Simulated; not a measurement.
ScF3:
```yaml
crystal:
  lattice:
    - [4.02136, 0.00000, 0.00000]
    - [0.00000, 4.02136, 0.00000]
    - [0.00000, 0.00000, 4.02136]
  atoms:
    - { symbol: Sc, position: [0.00000, 0.00000, 0.00000] }
    - { symbol: F, position: [0.00000, 0.00000, 0.50000] }
    - { symbol: F, position: [0.50000, 0.00000, 0.00000] }
    - { symbol: F, position: [0.00000, 0.50000, 0.00000] }
```

Relaxed with PBEsol.

Problem. Give the optical modes at the zone centre with their infrared activity from DFPT, PBEsol (plane waves, PAW).

Solution. Transverse frequencies, without the LO–TO term; a row sums one degenerate level.

```json
[
 {"ω (cm⁻¹)": "130", "degeneracy": "3", "IR ((D/Å)²/amu)": "0.00", "activity": "IR-inactive", "symmetry": "T2u"},
 {"ω (cm⁻¹)": "193", "degeneracy": "3", "IR ((D/Å)²/amu)": "12.80", "activity": "IR", "symmetry": "T1u"},
 {"ω (cm⁻¹)": "448", "degeneracy": "3", "IR ((D/Å)²/amu)": "41.16", "activity": "IR", "symmetry": "T1u"}
]
```

Problem. How high does the top mode go among those that the LO–TO term moves?

Solution. 661 cm⁻¹ for q along x.

Space group Pm-3m (ReO3 type). The workflow started from a Materials Project entry (that database holds measured and hypothetical structures alike); the Crystallography Open Database files this formula in space group No. 221, but the cells were not matched. Whether it is the stable phase at ambient conditions was not checked. The cell was relaxed with PBEsol under the symmetry of its start; whether a distortion lowers the energy is not shown. The run is not spin-polarised.

Potentials: the earlier of the program's two PAW sets. The files were generated under PBE; for other functionals the program regenerates the frozen cores, and for LDA and PBEsol the local potential too.
